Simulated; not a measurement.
NbAs (NbAs type, space group I4_1md)

```
NbAs
1.0
   -1.72903     1.72903     5.88217
    1.72903    -1.72903     5.88217
    1.72903     1.72903    -5.88217
Nb As
2 2
Cartesian
  0.00000   0.00000  11.75389
  0.00000   1.72903   2.93063
  0.00000   0.00000   4.90442
  1.72903   0.00000   1.96334
```

Equation-of-state scan: isotropic scaling of the cell above, V₀ being its volume. The atoms relax within the cell's symmetry.

Calculation: r2SCAN (plane waves to 500 eV, PAW, scalar-relativistic). k mesh 19×19×19 (Γ-centred), Fermi-Dirac smearing 0.05 eV. Energies are smeared free energies. Compression counts positive. At this level the bands of NbAs touch or barely overlap. NbAs is run without spin polarisation. NbAs was relaxed with its symmetry unable to fall. Relaxed NbAs has the space group of a phase filed in the COD or a table of measured cells, and wasn't matched to it further. ΔE is measured from the relaxed starting cell.

```csv
V/V₀,P (GPa),ΔE (eV/atom)
0.840,43.9,0.330
0.872,31.8,0.198
0.904,21.7,0.105
0.936,13.2,0.044
0.968,6.0,0.010
1.000,0.0,0.000
1.032,-5.1,0.009
1.064,-9.4,(withheld)
1.096,-12.9,(withheld)
1.128,-16.0,0.125
1.160,-18.5,(withheld)
```

Fill in the missing entries.


- 1.064, ΔE (eV/atom): 0.035
- 1.096, ΔE (eV/atom): 0.074
- 1.160, ΔE (eV/atom): 0.186

(A scan under strain: stresses follow from slopes of the energy per volume, elastic moduli from its curvatures.)
